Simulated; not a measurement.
A comparison from first-principles data. Bulk modulus and its pressure derivative give the pressure that a small compression needs; a soft, simple solid makes a sensitive pressure gauge, a stiff one a good anvil or seat.

MgO serves as the reference. Hydrostatic compression by 3 % of the volume (V₀/V = 1.0309), no change of phase.

Methods, by column: B₀, B₀′: PBEsol, Birch–Murnaghan fit of energy against volume; volume per atom: PBEsol, relaxed cell.

Runs started from generated or typed cells of the structure named: MgO. Whether these are the forms stable at ambient conditions was not checked: Cd2SnO4 (Pbam, oP14); NiTe (NiAs type); BaO2 (I4/mmm, tI6). No claim is made that these are known or stable phases: MoN (NiAs type); NbN (NiAs type). Run without spin polarisation: NiTe (NiAs type). Spin–orbit coupling is left out unless named.

Model: linear estimate = B₀ × compression; P = (B₀/B₀′)[(V₀/V)^B₀′ − 1]; modulus under load = B₀ + B₀′P; relative pressure = P/P_ref.

```csv
crystal,B₀ (GPa),B₀′,V (Å³/atom),linear estimate (GPa),Murnaghan pressure (GPa),modulus there (GPa),pressure (relative)
"MgO (rock salt), reference",157,4.1,9.36,4.7,5.089,178,1.00
MoN (NiAs type),377,4.4,9.78,11,12.28,431,2.4
"Cd2SnO4 (Pbam, oP14)",145,4.7,12.64,4.4,4.744,167,0.93
NbN (NiAs type),341,4.3,10.44,10,11.09,389,2.2
NiTe (NiAs type),118,4.9,17.69,3.5,3.873,137,0.49
"BaO2 (I4/mmm, tI6)",78.5,5.1,16.03,2.4,2.584,91.7,0.51
```

Task: Check the column «pressure (relative)» against the rules: one row is wrong. Find and correct it.

Result: The row of NiTe (NiAs type) shows 0.49. From its own inputs, relative pressure: 3.873/5.089 = 0.76. The other rows agree with the rules.

With the correction: Ranking by relative pressure, highest first: MoN (NiAs type) (2.4 ± 0.12), NbN (NiAs type) (2.2 ± 0.11), MgO (1.00 ± 0.050), Cd2SnO4 (Pbam, oP14) (0.93 ± 0.047), NiTe (NiAs type) (0.76 ± 0.038), BaO2 (I4/mmm, tI6) (0.51 ± 0.026). The ± follows from allowances picked for this note (B₀ 5 %, B₀′ 0.4), carried to first order and added in quadrature, each row's own inputs moving alone; ≈ joins neighbours closer than their two ± added in quadrature. At the edge of that rule, so that a last digit could turn the call: MgO and Cd2SnO4 (Pbam, oP14).

B₀′ is the least certain number of such a fit, often by half a unit. Where several phases of a formula are at hand, those over 0.1 eV/atom above the lowest were not drawn (by r²SCAN where it compared them, else by the largest value; a layered or molecular lowest phase counts only with a dispersion term); other phases could lie lower still. Rows were sampled with a lean to familiar crystals, related or not, whatever their agreement with measurement; tables with many equal figures were not kept. Limits of the draw: no layered crystals, B₀′ of 2 to 8; no unfamiliar magnets, and cubic perovskites only if shown or known to be stable. As a rule kept out of such tables: 4f compounds, open-shell compounds run without a Hubbard term, cells found unstable in the tests at hand, cells close to a higher symmetry, and runs set to a pressure or over 12 % in volume from the crystal's fullest run.
